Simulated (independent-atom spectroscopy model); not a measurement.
## X-ray fluorescence of NaPt₃O₄

Material: NaPt₃O₄, density 12.126 g/cm³ (from a cell in the Crystallography Open Database). Simulated primary fluorescence of a thick homogeneous sample (Sherman equation, xraylib cascade cross sections); no secondary enhancement or detector response. Only a fixed set of main lines is modelled (Kα, Kβ; from Sc Lℓ, Lη, Lα, Lβ1-4,6,15, Lγ1-3; from Gd Mα and Mβ, which are rough), and Siegbahn partners within 80 eV are merged at their weighted mean. Lines under 1 keV or 0.3 % are left out.

Conditions: 59.54 keV photons, incidence 45°, take-off 45° from the surface.

| energy (keV) | assignment | relative intensity | depth (μm) |
| --- | --- | --- | --- |
| 2.050 | Pt Mα1,2 | 2.1 | 0.58 |
| 2.127 | Pt Mβ | 1.0 | 0.56 |
| 8.266 | Pt Lℓ | 4.0 | 3.5 |
| 9.362 | Pt Lα2 | 11.1 | 4.8 |
| 9.443 | Pt Lα1 | 100.0 | 4.9 |
| 9.975 | Pt Lη | 1.9 | 5.6 |
| 10.840 | Pt Lβ6 | 1.9 | 6.8 |
| 10.854 | Pt Lβ4 | 19.0 | 6.9 |
| 11.071 | Pt Lβ1 | 90.1 | 7.2 |
| 11.235 | Pt Lβ3 | 24.2 | 7.5 |
| 11.248 | Pt Lβ2,15 | 31.4 | 7.5 |
| 12.942 | Pt Lγ1 | 10.9 | 4.5 |
| 13.273 | Pt Lγ2 | 3.3 | 4.8 |
| 13.361 | Pt Lγ3 | 3.1 | 3.6 |

The depth is the 1/e sampling depth of each line in this geometry.

No peak is listed for Na, O: its lines are not excited, lie outside the range or fall under the cut.
